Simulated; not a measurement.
A run. Input:

Input:
```yaml
crystal:
  lattice:
    - [6.3341558079, 0.0, 0.0]
    - [-3.167077904, 5.4855398412, 0.0]
    - [0.0, 0.0, 3.9864595052]
  atoms:
    - { symbol: Hf, position: [0.0, 0.5889142524, 0.5] }
    - { symbol: Hf, position: [0.5889142524, 0.0, 0.5] }
    - { symbol: Hf, position: [0.4110857476, 0.4110857476, 0.5] }
    - { symbol: Cu, position: [0.0, 0.0, 0.5] }
    - { symbol: Cu, position: [0.2391576801, 0.0, 0.0] }
    - { symbol: Cu, position: [0.7608423199, 0.7608423199, 0.0] }
    - { symbol: Cu, position: [0.0, 0.2391576801, 0.0] }
    - { symbol: Ge, position: [0.6666666667, 0.3333333333, 0.0] }
    - { symbol: Ge, position: [0.3333333333, 0.6666666667, 0.0] }
kpoints:
  mp_grid: { grid: [8, 8, 10] }
hamiltonian:
  xc: r2scan
  pseudopotentials: { kind: paw }
scf:
  occupations: { method: gaussian, width: 0.05 }
relax:
  f_tol: 0.01
  max_steps: 60
  cell: { stress_tol: 0.015 }
output: { eigenvalues: true }
```

Output (shortened):

```
Pseudopotential: Hf, paw, valence charge 26
Pseudopotential: Cu, paw, valence charge 19
Pseudopotential: Ge, paw, valence charge 14
Functional definition: r2SCAN
Crystal: 9 atoms, lattice volume = 138.515 Å³
Basis set: ecut = 500 eV, 3573 PW (Γ), exchange–correlation on 192×192×120 points (64 copies of the dense FFT grid, shifted against one another)
Bands: 110, of which v1, the nominal top of the filled ones, is band 91 counted from 1 (90 counted from 0)
Symmetry: 12 space group operations
Space group: P-62m (ITA 189), of the structure as read, at distance tolerance 5.2e-5 Å
k-points: 60 of 640 (time reversal used)
SCF 1 converged in 13 iterations: F = -82334.172536 eV  dr2 = 9.05e-9
relax step   1: F+E_penalty+E_count = -82334.17253644 eV  Δ(F+E_penalty+E_count) = +0.000e0 eV  max|allowed force component| = 4.031e-2 eV/Å  Δτ_max = 0.0000 Å  P = +0.006 GPa  Ω = 138.515 Å³  (13 SCF iters, dr2 threshold 1.00e-7 eV, accepted)
Crystal: 9 atoms, lattice volume = 138.567 Å³
SCF 2 converged in 9 iterations: F = -82334.172849 eV  dr2 = 5.89e-8
relax step   2: F+E_penalty+E_count = -82334.17284859 eV  Δ(F+E_penalty+E_count) = -3.121e-4 eV  max|allowed force component| = 1.813e-2 eV/Å  Δτ_max = 0.0082 Å  P = -0.046 GPa  Ω = 138.567 Å³  energy of the carried Pulay correction = -1.777e-5 eV  (9 SCF …
Crystal: 9 atoms, lattice volume = 138.513 Å³
SCF 3 converged in 9 iterations: F = -82334.172935 eV  dr2 = 1.31e-8
relax step   3: F+E_penalty+E_count = -82334.17293538 eV  Δ(F+E_penalty+E_count) = -8.679e-5 eV  max|allowed force component| = 1.087e-3 eV/Å  Δτ_max = 0.0022 Å  P = +0.013 GPa  Ω = 138.513 Å³  energy of the carried Pulay correction = +4.930e-7 eV  (9 SCF …
Crystal: 9 atoms, lattice volume = 138.523 Å³
SCF 4 converged in 7 iterations: F = -82334.172933 eV  dr2 = 1.96e-10
relax step   4: F+E_penalty+E_count = -82334.17293286 eV  Δ(F+E_penalty+E_count) = +2.519e-6 eV  max|allowed force component| = 7.285e-4 eV/Å  Δτ_max = 0.0000 Å  P = +0.003 GPa  Ω = 138.523 Å³  energy of the carried Pulay correction = -2.776e-6 eV  (7 SCF …
Crystal: 9 atoms, lattice volume = 138.523 Å³
SCF 5 converged in 7 iterations: F = -82334.172942 eV  dr2 = 3.11e-12
relax step   5: F+E_penalty+E_count = -82334.17294248 eV  Δ(F+E_penalty+E_count) = -9.616e-6 eV  max|allowed force component| = 7.328e-4 eV/Å  Δτ_max = 0.0000 Å  P = +0.003 GPa  Ω = 138.523 Å³  stress off target by 5.24e-3 GPa  SCF on the basis re-selected at …
SCF converged after 7 iterations
Stability not checked: this state was not tested for a lower state beside it, because too few of the mixer's solves of this state at the end of the SCF gave a …
Free energy (F): -82334.172942 eV
Harris-Foulkes:  -82334.172942 eV  (|F-HF|=2.91e-11)
Internal energy: -82334.169039 eV  (E = F + TS)
E sigma→0 (E₀):  -82334.170991 eV
Entropy (-TS):   -0.003903 eV (-0.434 meV/atom)
Fermi energy:    18.621516 eV
--- Per-component energies (eV) ---
  E_band       = -1529.656620
  E_kinetic    = 2693.609559
  E_local      = -35597.550680  (includes V_loc(G=0)·N_el)
  E_nonlocal   = -1340.703046
  E_hartree    = 16235.621685
  E_xc         = -1328.670716
  E_vxc        = -1523.140998  (∫ρ·V_xc dr)
  E_paw        = -31620.818250  (= ΣΔE_a)
  E_vpaw       = 1678.957362  (= ΣTr[D̂ρ^β])
  E_aug_tail   = 0.000623  (compensation charges beyond the density's cutoff)
  E_vtau       = 87.927378  (kinetic-family band-sum trace: ∫τ·v_τ [+ j·A + Jᵃ·Aᵃ] dr)
  E_ewald      = -31373.246817
  E_core_change = -2.411398  (= ΣΔE_core)
  E_smearing   = -0.003903  (= −TS)
  E_closure    =  0.000000  (closes the sum)
  Σ components = -82334.172942   (vs F -82334.172942, Δ=0.00e0)
--- Forces (eV/Å), atoms counted from 1 ---
  atom   1  Hf     0.00002796    -0.00004843     0.00000000
  atom   2  Hf    -0.00005593     0.00000000     0.00000000
  atom   3  Hf     0.00002796     0.00004843     0.00000000
  atom   4  Cu     0.00000000     0.00000000     0.00000000
  atom   5  Cu     0.00073284     0.00000000     0.00000000
  atom   6  Cu    -0.00036642    -0.00063466     0.00000000
  atom   7  Cu    -0.00036642     0.00063466     0.00000000
  atom   8  Ge     0.00000000     0.00000000     0.00000000
  atom   9  Ge     0.00000000     0.00000000     0.00000000
  max |Σ_I F_I| component: 1.99e-16 eV/Å
--- Stress (GPa, compression-positive) ---
        0.005236       0.000000       0.000000
        0.000000       0.005236       0.000000
        0.000000       0.000000      -0.001890
  P = ⅓ Tr σ = 0.0029 GPa (0.029 kbar)
--- Band table (eV; the first three rows and the last of 60) ---
  k-point 0: bands = ["-98.4744", "-98.3373", "-98.3352", "-98.3352", "-54.3303", "-54.3303", "-54.1941", "-54.1805", "-54.1805", "-54.1747", "-54.1695", "-54.1483", "-54.1483", "-54.0950", "-54.0950", "-54.0829", "-45.5167", "-45.4986", "-45.4986", …
  k-point 1: bands = ["-98.4744", "-98.3373", "-98.3352", "-98.3352", "-54.3304", "-54.3304", "-54.1969", "-54.1805", "-54.1805", "-54.1707", "-54.1695", "-54.1483", "-54.1483", "-54.0948", "-54.0948", "-54.0840", "-45.5166", "-45.4985", "-45.4985", …
  k-point 2: bands = ["-98.4744", "-98.3374", "-98.3352", "-98.3352", "-54.3307", "-54.3307", "-54.2020", "-54.1806", "-54.1806", "-54.1695", "-54.1625", "-54.1486", "-54.1486", "-54.0942", "-54.0942", "-54.0871", "-45.5163", "-45.4983", "-45.4983", …
  k-point 59: bands = ["-98.4742", "-98.3375", "-98.3352", "-98.3352", "-54.3314", "-54.3314", "-54.2101", "-54.1808", "-54.1808", "-54.1694", "-54.1491", "-54.1491", "-54.1438", "-54.0979", "-54.0928", "-54.0928", "-45.5078", "-45.5054", "-45.4980", …
--- Relaxed structure (4 steps of the walk, 4 accepted, 1 SCFs on fresh bases) ---
  F+E_penalty+E_count = -82334.17294248 eV   max|allowed force component| = 7.328e-4 eV/Å   (the final SCF, on the basis selected at the relaxed cell)
  cell:  # Å, volume = 138.5227 Å³
    - [6.337515233847909, 2.8882720801192105e-11, 0.0]
    - [-3.1687576169489677, 5.488449189368725, 0.0]
    - [0.0, 0.0, 3.9824692174117136]
  atoms:
    - { symbol: Hf, position: [0.0, 0.5898499521988934, 0.5] }
    - { symbol: Hf, position: [0.5898499521988936, 0.0, 0.5] }
    - { symbol: Hf, position: [0.4101500478011064, 0.4101500478011065, 0.5] }
    - { symbol: Cu, position: [0.0, 0.0, 0.5] }
    - { symbol: Cu, position: [0.23924204427140694, 0.0, 0.0] }
    - { symbol: Cu, position: [0.7607579557285931, 0.7607579557285932, 0.0] }
    - { symbol: Cu, position: [0.0, 0.23924204427140694, 0.0] }
    - { symbol: Ge, position: [0.6666666666666667, 0.3333333333333333, 0.0] }
    - { symbol: Ge, position: [0.3333333333333333, 0.6666666666666666, 0.0] }
```

Cost: around 28 core-minutes (rough) on shared cores.

The workflow started from a Materials Project entry (that database holds measured and hypothetical structures alike); the Crystallography Open Database copy checked does not list it. Whether it is the stable phase at ambient conditions was not checked. Symmetry was held in the r²SCAN relaxation; its stability against distortions is not shown here. The run is not spin-polarised. Scalar-relativistic: spin–orbit coupling is off unless named, which matters more the heavier the elements.

Potentials: the later of the program's two PAW sets.

The program is a plane-wave DFT code.
